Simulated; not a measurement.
YOF:
```cif
data_F6O6Y6
_chemical_formula_sum 'Y6 O6 F6'
_space_group_name_H-M_alt 'R-3m :H'
_space_group_IT_number 166
_space_group_name_Hall '-R 3 2"'
_cell_length_a 3.73763
_cell_length_b 3.73763
_cell_length_c 18.57325
_cell_angle_alpha 90.000
_cell_angle_beta 90.000
_cell_angle_gamma 120.000
loop_
_atom_site_label
_atom_site_type_symbol
_atom_site_symmetry_multiplicity
_atom_site_Wyckoff_symbol
_atom_site_fract_x
_atom_site_fract_y
_atom_site_fract_z
_atom_site_occupancy
Y1 Y 6 c 0.00000 0.00000 0.25820 1
O1 O 6 c 0.00000 0.00000 0.37880 1
F1 F 6 c 0.00000 0.00000 0.13042 1
```
(The calculation used a cell of 6 atoms; values per cell refer to that cell.)

Relaxed with plane-wave PAW LDA. Indices refer to the conventional cell of R-3m, a = b = 3.7376 Å, c = 18.5733 Å, α = β = 90.00°, γ = 120.00°.

Problem. Simulate the powder diffraction pattern (Co Kα, λ = 1.79026 Å; lines above 1 %) up to 2θ = 90°.

Solution. Simulated powder pattern, Co Kα, λ = 1.79026 Å (kinematic, ideal powder, no thermal factors, no anomalous dispersion; the 30 strongest lines at most, above 1 %, up to 2θ = 90°):

```
2θ (°)  d (Å)  I/Imax (%)          hkl
------  -----  ----------  -----------
16.63   6.191         2.2       (0003)
33.62   3.096          30       (0006)
34.06   3.057         100   (0 1 -1 2)
39.40   2.655          22   (1 0 -1 4)
43.04   2.440         3.0   (0 1 -1 5)
51.41   2.064         2.6       (0009)
51.73   2.052         5.8   (1 0 -1 7)
56.65   1.887          39   (0 1 -1 8)
57.24   1.869          43   (1 1 -2 0)
67.51   1.611          11  (1 0 -1 10)
68.04   1.600          24   (1 1 -2 6)
68.31   1.594          14   (2 0 -2 2)
70.67   1.548         1.1   (0 0 0 12)
71.71   1.528         5.1   (0 2 -2 4)
73.44   1.497         2.2  (0 1 -1 11)
80.51   1.385         4.2   (1 1 -2 9)
80.76   1.382         1.6   (0 2 -2 7)
84.79   1.328          12   (2 0 -2 8)
86.45   1.307         2.4  (1 0 -1 13)
```

The first step of the workflow began from a Materials Project structure, measured or hypothetical; the Crystallography Open Database files this formula in space group No. 166, but the cells were not matched. Whether it is the stable phase at ambient conditions was not checked. The cell was relaxed with LDA under the symmetry of its start; of distortions, only those at the zone centre were tested. The run is not spin-polarised.

Potentials: the later of the program's two PAW sets.
